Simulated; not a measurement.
Relaxed C (space group P6/mmm):

```
CELL_PARAMETERS angstrom
      4.88902     0.00000     0.00000
     -1.22225     2.11701     0.00000
      0.00000     0.00000    20.08526
ATOMIC_POSITIONS crystal
  C  0.33333 0.33333 0.00000
  C  0.83333 0.33333 0.00000
  C  0.16667 0.66667 0.00000
  C  0.66667 0.66667 0.00000
```

A phonon eigenvector at M = (0.5, 0.0, 0.0) is frozen into this cell: atom i moves by Q times the vector below, so Q is the largest atomic displacement, in Å. The cell is held. (q is in reciprocal vectors of the primitive cell; the cell shown is doubled to hold the pattern.)

| atom | x | y | z |
|---|---|---|---|
| C1 | 0.000 | 0.000 | -1.000 |
| C2 | 0.000 | 0.000 | 1.000 |
| C3 | 0.000 | 0.000 | -1.000 |
| C4 | 0.000 | 0.000 | 1.000 |

The numbers are results of LDA (plane waves to 420 eV, PAW, scalar-relativistic), not measurements. k mesh 15×15×2 (Γ-centred), Fermi-Dirac smearing 0.05 eV. The energy includes the smearing's −TS. With partly filled bands, energies and forces of such displacements shift with the k mesh and the smearing. C was relaxed with its symmetry unable to fall. The PAW data are the program's earlier set. This structure of C is graphene, a single flat sheet, repeated every 20 Å with vacuum between; the atoms move out of the plane. ΔE is measured from the undisplaced structure.

```json
[
 {"Q (Å)": "-0.100", "ΔE (meV/cell)": "___", "−dE/dQ from forces (eV/Å)": "4.134"},
 {"Q (Å)": "-0.083", "ΔE (meV/cell)": "141", "−dE/dQ from forces (eV/Å)": "3.412"},
 {"Q (Å)": "-0.067", "ΔE (meV/cell)": "___", "−dE/dQ from forces (eV/Å)": "2.707"},
 {"Q (Å)": "-0.050", "ΔE (meV/cell)": "50", "−dE/dQ from forces (eV/Å)": "2.017"},
 {"Q (Å)": "-0.033", "ΔE (meV/cell)": "22", "−dE/dQ from forces (eV/Å)": "1.338"},
 {"Q (Å)": "-0.017", "ΔE (meV/cell)": "6", "−dE/dQ from forces (eV/Å)": "0.667"},
 {"Q (Å)": "0.000", "ΔE (meV/cell)": "0", "−dE/dQ from forces (eV/Å)": "0.000"},
 {"Q (Å)": "0.017", "ΔE (meV/cell)": "6", "−dE/dQ from forces (eV/Å)": "-0.667"},
 {"Q (Å)": "0.033", "ΔE (meV/cell)": "22", "−dE/dQ from forces (eV/Å)": "-1.338"},
 {"Q (Å)": "0.050", "ΔE (meV/cell)": "50", "−dE/dQ from forces (eV/Å)": "-2.017"},
 {"Q (Å)": "0.067", "ΔE (meV/cell)": "___", "−dE/dQ from forces (eV/Å)": "-2.707"},
 {"Q (Å)": "0.083", "ΔE (meV/cell)": "141", "−dE/dQ from forces (eV/Å)": "-3.412"},
 {"Q (Å)": "0.100", "ΔE (meV/cell)": "___", "−dE/dQ from forces (eV/Å)": "-4.134"}
]
```

Problem. Complete the blanks.

Solution. 
- -0.100, ΔE (meV/cell): 203
- -0.067, ΔE (meV/cell): 90
- 0.067, ΔE (meV/cell): 90
- 0.100, ΔE (meV/cell): 203

(For displaced atoms, the force is minus the slope of the energy, and its curvature is a force constant, which sets phonon frequencies.)
